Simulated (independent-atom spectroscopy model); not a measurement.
Simulated: angle-resolved photoelectron peak ratio of a uniform film on a substrate, with effective attenuation lengths from TPP-2M inelastic mean free paths (nominal band gaps) corrected for elastic scattering by the single-scattering albedo, Dirac-Hartree-Slater cross sections, magic-angle geometry in the dipole approximation. Angles are from the surface normal. Film CaF₂ (3.15 g/cm³) on MgO (3.58 g/cm³), photon energy 1486.7 eV, peaks F 1s (film) and Mg 1s (substrate).

Attenuation lengths: 2.08 nm for the film peak in the film, 0.661 nm for the substrate peak in the film and 0.545 nm in the substrate.

Q: The model is R = R∞·[1 − exp(−d/(L_f cos θ))]/exp(−d/(L_s cos θ)), with L_f and L_s the lengths of the film and substrate peaks in the film, and R∞ = 1.340 the ratio of the two bulk signals. How thick is the film?

| emission angle (°) | film/substrate ratio |
| --- | --- |
| 0 | 0.480 |
| 10 | 0.492 |
| 20 | 0.529 |
| 30 | 0.604 |
| 40 | 0.741 |
| 45 | 0.853 |
| 50 | 1.01 |
| 55 | 1.26 |

A: d = 0.43 nm. At normal emission 1 − exp(−d/L_f) = 0.187 and exp(−d/L_s) = 0.522, which gives R ≈ 0.480.
